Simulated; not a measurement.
FeCo:
```xyz
2
Lattice="1.2667 0.7313 4.0903 -1.2667 0.7313 4.0903 0.0000 -1.4626 4.0903" Properties=species:S:1:pos:R:3 pbc="T T T"
Fe     0.0000     0.0000     0.0000
Co     0.0000     0.0000     6.1355
```
Starting moments (μB, in the order of the atoms Fe Co): -2.6 -1.7.

Relaxed with PBE. Special points in fractions of this cell's reciprocal vectors: Γ (0.000, 0.000, 0.000); T (0.500, 0.500, 0.500); H2 (0.812, 0.188, 0.500); H0 (0.500, -0.188, 0.188); L (0.500, 0.000, 0.000); S0 (0.344, -0.344, 0.000); S2 (0.656, 0.000, 0.344); F (0.500, 0.000, 0.500).

List the band energies nearest the Fermi level at these points for plane-wave PAW PBE.

In eV from the Fermi level; about four levels below and three above (degenerate sets whole), none deeper than 8.9 eV; … stands for higher levels left out; points with the same levels are listed once.

```csv
k,below,above
Γ ↑,-0.51 -0.46 -0.46 -0.08,0.95 0.95 2.01 2.01
T ↑,-1.43 -0.88 -0.72 -0.72,0.10 0.10 0.46 0.46
H2 ↑,-2.36 -2.29 -1.41 -0.82,0.63 0.80 1.47
L ↑,-2.04 -1.12 -0.56 -0.02,1.01 1.26 2.43
S0 ↑,-2.41 -2.22 -1.51 -0.86,0.59 0.93 1.37
F ↑,-2.96 -0.73 -0.49 -0.25,1.26 1.68 2.04
Γ ↓,-1.50 -1.50 -0.48 -0.48 -0.13,…
T ↓,-1.39 -1.39 -1.21 -1.21,…
H2 ↓,-1.67 -1.66 -0.66 -0.50,4.79 5.00 …
L ↓,-1.78 -1.64 -0.75 -0.27,2.27 2.58 …
S0 ↓,-1.76 -1.53 -0.72 -0.51,4.57 5.43 …
F ↓,-0.53 -0.30 -0.21 -0.15,2.47 …
```

Space group R-3m. A made-up cell: these elements were put on the sites of a structure type; neither database checked (COD, Materials Project) lists it. It is not the phase usual at ambient conditions (space group No. 221). The PBE relaxation kept the symmetry of its start; its stability against distortions is not shown here. Magnetic state: ferromagnetic, chosen from 5 collinear starts compared on coarse meshes (ties went to the first, and starts can fall back to one state), not a proven ground state.

Potentials: the later of the program's two PAW sets.
